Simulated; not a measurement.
A starting guess for CoGe:

```yaml
crystal:
  lattice:
    - [0.00000, 2.53191, 2.53191]
    - [2.53191, 0.00000, 2.53191]
    - [2.53191, 2.53191, 0.00000]
  atoms:
    - { symbol: Ge, position: [0.00000, 0.00000, 0.00000] }
    - { symbol: Co, position: [0.50000, 0.50000, 0.50000], spin: 3.0 }
```

**Question.** What pressure does PBE (plane waves, PAW) find here?

**Answer.** -14.8 GPa.

**Question.** Cell and atoms are relaxed under the start's symmetry. What changes?

**Answer.** The volume shrinks by 14.1 % and the energy changes by -122 meV/atom; space group Fm-3m. Structure at the end of this first relaxation, on a coarse k-mesh:
```yaml
crystal:
  lattice:
    - [0.00000, 2.40701, 2.40701]
    - [2.40701, 0.00000, 2.40701]
    - [2.40701, 2.40701, 0.00000]
  atoms:
    - { symbol: Ge, position: [0.00000, 0.00000, 0.00000] }
    - { symbol: Co, position: [0.50000, 0.50000, 0.50000] }
```

The cell is a constructed one: a structure type filled with these elements; neither database checked (COD, Materials Project) lists it. Whether it is the stable phase at ambient conditions was not checked. The PBE relaxation kept the symmetry of its start; its stability against distortions is not shown here. The workflow began spin-polarised and lost its moments.

Potentials: the later of the program's two PAW sets.
